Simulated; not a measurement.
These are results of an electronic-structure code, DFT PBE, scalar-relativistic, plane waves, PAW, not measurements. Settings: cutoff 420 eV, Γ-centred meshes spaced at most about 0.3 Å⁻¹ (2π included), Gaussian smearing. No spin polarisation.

Formation energies are uncorrected and refer to the elements' standard structures at the same level.

These are static total energies at zero pressure. Kohn–Sham gaps at this level usually fall short of measured ones. The reference form of Se is held partly by dispersion forces, which this level lacks.

The competitors are the elements and 15 reference phases of this chemical system (from databases or known types, among them CdSe, CdSe2, Mg15Cd, Mg2Cd, Mg3Cd, Mg5Cd, Mg5Se, Mg7Cd), relaxed at the same level; other known phases may be missing.

Question: Propose a crystal containing Mg, Cd and Se that lies within 0.1 eV/atom of the hull of database phases or under it, with a gap near 1.9 eV.

Answer: Mg3CdSe4, space group P-43m (No. 215), at -1.099 eV/atom against the elements, with a gap of 1.93 eV on its mesh. Around Mg lie 4 Se at 2.60 Å; Cd has 4 Se at 2.68 Å; Se has 3 Mg at 2.60 Å and 1 Cd at 2.68 Å.

```
CELL_PARAMETERS angstrom
6.04379 0.00000 0.00000
0.00000 6.04379 0.00000
0.00000 0.00000 6.04379
ATOMIC_POSITIONS crystal
Mg 0.00000 0.50000 0.50000
Mg 0.50000 0.00000 0.50000
Mg 0.50000 0.50000 0.00000
Cd 0.00000 0.00000 0.00000
Se 0.25565 0.25565 0.74435
Se 0.25565 0.74435 0.25565
Se 0.74435 0.25565 0.25565
Se 0.74435 0.74435 0.74435
```

The lowest competing mixture:

```
phase       space group             source  share of atoms  ΔE_f (eV/atom)
 CdSe   F-43m (No. 216)  Materials Project          0.2500          -0.633
 MgSe  P6_3mc (No. 186)  Materials Project          0.7500          -1.261
```

The candidate lies level with it within the noise. The candidate matches no cell in the subsets of the Crystallography Open Database and the Materials Project at hand. The answer needn't be unique; the calculation gave this one.
